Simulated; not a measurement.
Zr$_{2}$NS$_{2}$:
```xyz
5
Lattice="3.4394 0.0000 0.0000 -1.7197 2.9786 0.0000 0.0000 0.0000 38.0000" Properties=species:S:1:pos:R:3 pbc="T T F"
S      0.0000     1.9857    16.1369
Zr     1.7197     0.9929    17.7072
N      0.0000     0.0000    19.0000
Zr     0.0000     1.9857    20.2928
S      1.7197     0.9929    21.8631
```
Free-standing layer in the xy plane with vacuum along z and no interaction between images.

Relaxed with PBE.

**Question.** All from the unnamed program at the PBE level (PAW), unless another level is named. Give the highest zone-centre frequency.

**Answer.** 13.76 THz.

**Question.** Next, the dynamical stability at Γ?

**Answer.** no clearly imaginary mode.

Space group P-3m1 (M2XT2 MXene (fcc sites)-type). The layer was typed in or built on a layer type; whether it exists free-standing was not checked. The PBE relaxation kept the symmetry of its start. The workflow began spin-polarised and lost its moments. As this level gives no gap, phonon frequencies hold no LO–TO term and depend on the k-mesh and smearing (Fermi–Dirac, 0.1 eV here).

Potentials: the later of the program's two PAW sets.
